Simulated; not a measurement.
Ir$_{3}$W (Cu3Au type), relaxed with PBEsol (plane waves, PAW): a = b = c = 3.8559 Å, α = β = γ = 90.00°.

- ΔH_f (eV/atom) = -0.29
- B₀ by P(V) fit (GPa) = 381
- K_Hill (GPa) = 381
- G_Hill (GPa) = 233
- Θ_D (K) = 443

### Question
The same phase is relaxed and computed with r²SCAN in the same code. What are the cell and these values now?

### Answer
a = 3.8705 Å, b = 3.8705 Å, c = 3.8705 Å, α = 90.00°, β = 90.00°, γ = 90.00°.

- ΔH_f (eV/atom) = -0.29
- B₀ by P(V) fit (GPa) = 375
- K_Hill (GPa) = 376
- G_Hill (GPa) = 226
- Θ_D (K) = 437

Constructed cells (a structure type filled with these elements, in neither database checked): Ir3W, Cu3Au type. All cells were relaxed under the symmetry of their starts (and spin orders); stability against distortions was not tested throughout. Named crystals with no word on spin ran without spin polarisation. Scalar-relativistic: spin–orbit coupling is off unless named, which matters more the heavier the elements.

Potentials: the earlier of the program's two PAW sets. The files were generated under PBE; for other functionals the program regenerates the frozen cores, and for LDA and PBEsol the local potential too.

The program is a plane-wave DFT code.

Formation energies count from the lowest solids of the elements computed at the same level, not from gases.
